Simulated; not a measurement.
A starting guess for AlAs:

```xyz
2
Lattice="0.0000 2.7973 2.7973 2.7973 0.0000 2.7973 2.7973 2.7973 0.0000" Properties=species:S:1:pos:R:3 pbc="T T T"
As     4.1960     4.1960     4.1960
Al     0.0000     0.0000     0.0000
```

### Question
What pressure does the unnamed program at the PBEsol level (PAW) find here?

### Answer
3.4 GPa.

### Question
Cell and atoms are relaxed under the start's symmetry. What changes?

### Answer
The volume grows by 4.3 % and the energy changes by -10 meV/atom; space group F-43m. Structure at the end of this first relaxation, on a coarse k-mesh:
```xyz
2
Lattice="0.0000 2.8368 2.8368 2.8368 0.0000 2.8368 2.8368 2.8368 0.0000" Properties=species:S:1:pos:R:3 pbc="T T T"
As     4.2552     4.2552     4.2552
Al     0.0000     0.0000     0.0000
```

Symmetry was held in the PBEsol relaxation.

Potentials: the later of the program's two PAW sets.
